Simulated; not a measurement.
With DFT-PBEsol with PAW potentials, AlN in the rock salt structure (Fm-3m) relaxes to a = 4.045 Å. Al has 6 nearest neighbours from 2.02 Å (octahedral); N has 6 nearest neighbours from 2.02 Å (octahedral). Against the elements it lies at -1.36 eV/atom, with no fitted shifts.

The Kohn–Sham gap is 4.55 eV (indirect). The valence maximum lies at Γ and the conduction minimum at X (3 equivalent valleys). The screened hybrid HSE06 puts the gap at 6.03 eV. Electrons at the band edge weigh 0.33, 0.33, 0.58 mₑ (principal values).

An equation-of-state fit gives a bulk modulus of 262 GPa. The relaxed-ion elastic constants in GPa are C11 = 453, C12 = 168, C44 = 312. The elastic constants imply a Debye temperature near 1200 K. Perturbation theory gives ε∞ = 5.17. Letting the ions move raises it to ε0 = 18.4. Born charges are Al +2.97, N -2.97 e. The phonon dispersion is stable (no imaginary branch). Without the LO–TO term the highest mode at Γ lies at 463 cm⁻¹.

This is a known high-pressure phase of the composition, computed here at zero pressure and temperature. The PBEsol relaxation kept the symmetry of its start. The volume moved by -16 % from the start of the relaxation. The references are the lowest solids computed at this level, not always the standard phases (solids in place of the gases).

Potentials: the earlier of the program's two PAW sets. The files were generated under PBE; for other functionals the program regenerates the frozen cores, and for LDA and PBEsol the local potential too.
